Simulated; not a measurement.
CaNi2:
```xyz
6
Lattice="0.0000 3.5602 3.5602 3.5602 0.0000 3.5602 3.5602 3.5602 0.0000" Properties=species:S:1:pos:R:3 pbc="T T T"
Ca     3.5602     3.5602     3.5602
Ca     5.3404     5.3404     5.3404
Ni     0.8901     0.8901     0.8901
Ni     0.8901     2.6702     2.6702
Ni     2.6702     2.6702     0.8901
Ni     2.6702     0.8901     2.6702
```
The run started spin-polarised and ended ferromagnetic.

Relaxed with r²SCAN. Special points in fractions of this cell's reciprocal vectors: Γ (0.000, 0.000, 0.000); X (0.500, 0.000, 0.500); U (0.625, 0.250, 0.625); K (0.375, 0.375, 0.750); L (0.500, 0.500, 0.500); W (0.500, 0.250, 0.750).

Q: List the band energies nearest the Fermi level at these points for plane-wave PAW r²SCAN.

A: In eV from the Fermi level; about four levels below and three above (degenerate sets whole), none deeper than 8.9 eV; points with the same levels are listed once.

| k | below | above |
|---|---|---|
| Γ ↑ | -0.95 -0.95 -0.11 -0.11 -0.11 | 0.55 0.55 0.60 0.60 0.60 |
| X ↑ | -0.95 -0.95 -0.93 -0.93 | 0.70 0.70 1.50 1.50 |
| U ↑ | -1.07 -0.88 -0.73 -0.14 | 1.06 1.46 2.67 |
| L ↑ | -1.02 -1.02 -0.87 -0.87 -0.11 | 1.10 1.64 1.64 |
| W ↑ | -1.23 -1.23 -1.23 -1.23 -0.75 -0.75 | 0.07 0.07 2.63 2.63 |
| Γ ↓ | -0.73 -0.73 -0.73 -0.66 -0.66 | 0.38 0.38 0.38 |
| X ↓ | -0.63 -0.63 -0.59 -0.59 | 0.76 0.76 1.74 1.74 |
| U ↓ | -0.79 -0.78 -0.54 -0.35 | 0.11 1.10 1.70 |
| L ↓ | -0.73 -0.73 -0.54 -0.54 | 0.38 1.10 1.80 1.80 |
| W ↓ | -0.91 -0.91 -0.36 -0.36 | 0.28 0.28 2.71 2.71 |

Space group Fd-3m (cubic Laves (MgCu2 type)). The first step of the workflow began from a Materials Project structure, measured or hypothetical; the Crystallography Open Database copy checked does not list it. Its standing as an ambient phase is unchecked. The r²SCAN relaxation kept the symmetry of its start; its stability against distortions is not shown here. Magnetic state: ferromagnetic, the only order run, not a proven ground state. Other orbital occupations within this spin state were not tried. For itinerant 3d metals, meta-GGAs of the SCAN family and hybrids are commonly reported to give too large moments.

Potentials: the later of the program's two PAW sets.
